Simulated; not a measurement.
# How far is this HfHBr3 from the hull?

These are results of an electronic-structure code, DFT PBE, scalar-relativistic, plane waves, PAW, not measurements. All cells share a 420 eV cutoff and Γ-centred k meshes spaced at most about 0.3 Å⁻¹ (about 0.25 or finer for metals, 2π included). No spin polarisation.

Energies over the elements count from the elements' standard structures at the same level (H₂ as a molecule), with no fitted energy shifts. The references include crystalline Br.

All energies are static (0 K, no zero-point motion). Weakly bound directions are ill-defined at this level, which has no dispersion term (HfHBr3 R3m, HfBr4 Pa-3). These runs have no spin–orbit coupling, which can matter for Hf. The reference form of Br is held partly by dispersion forces, which this level lacks. With hydrogen, zero-point motion can shift formation energies by some tens of meV/atom.

The competitors are the elements and 5 reference phases of this chemical system (from databases or known types: HBr, HfBr3, HfBr4, HfH2, HfH3), relaxed at the same level; other known phases may be missing.

The candidate was reached from: KNO3 type (R3m).

```
CELL_PARAMETERS angstrom
4.42243 2.55329 4.73833
-4.42243 2.55329 4.73833
0.00000 -5.10658 4.73833
ATOMIC_POSITIONS crystal
Hf 0.74650 0.74650 0.74650
H 0.61874 0.61874 0.61874
Br 0.63406 0.10064 0.63406
Br 0.63406 0.63406 0.10064
Br 0.10064 0.63406 0.63406
```

Question: Is it stable, and against what?

Answer: Not stable. Its formation energy is -0.924 eV/atom. The lowest competing mixture at this composition is this:

```
 phase       space group             source  share of atoms  ΔE_f (eV/atom)
H₂ gas                 -            element          0.1000           0.000
 HfBr4    Pa-3 (No. 205)  Materials Project          0.7500          -1.379
  HfH2  I4/mmm (No. 139)                COD          0.1500          -0.473
```

The mixture lies at -1.105 eV/atom, and the candidate lies 181 meV/atom above it. The candidate matches no cell in the subsets of the Crystallography Open Database and the Materials Project at hand. At finite temperature the entropy of the gas favours decomposition further.
